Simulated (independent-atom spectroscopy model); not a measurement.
# X-ray reflectivity of Nb₂O₅ / Ga₂O₃ / B₄C / SiO₂

Simulated: specular X-ray reflectivity by Parratt recursion with Névot-Croce roughness and Henke factors; no beam divergence or background; θ is the grazing angle of incidence, not 2θ. Photon energy 8047.8 eV; layers from the top.

```
layer  density (g/cm³)  thickness (nm)  roughness of its top (nm)
Nb₂O₅             4.14            27.3                       0.57
Ga₂O₃             5.59            11.8                          1
  B₄C             2.31            6.01                       0.91
 SiO₂              2.2       substrate                        0.7
```

```
θ (°)  log₁₀ R
 0.07    -0.01
 0.09    -0.01
 0.11    -0.02
 0.13    -0.02
 0.15    -0.02
 0.17    -0.03
 0.19    -0.03
 0.21    -0.04
 0.23    -0.05
 0.25    -0.07
 0.27    -0.11
 0.29    -0.27
 0.31    -1.61
 0.33    -0.45
 0.35    -0.69
 0.37    -2.22
 0.39    -1.22
 0.41    -1.05
 0.43    -1.38
 0.45    -2.37
 0.47    -2.08
 0.49    -1.79
 0.51    -2.02
 0.53    -2.74
 0.55    -2.36
 0.57    -1.98
 0.59    -1.99
 0.61    -2.35
 0.63    -3.59
 0.65    -2.91
 0.67    -2.37
 0.69    -2.30
 0.71    -2.52
 0.73    -3.12
 0.75    -3.57
 0.77    -3.00
 0.79    -2.84
 0.81    -3.00
 0.83    -3.41
 0.85    -3.49
```

The reflectivity stays below one half from 0.31° on. Away from its ends the grid shows 6 minima deeper than 0.02 in log₁₀ R, and log₁₀ R is -3.5 at 0.85°.
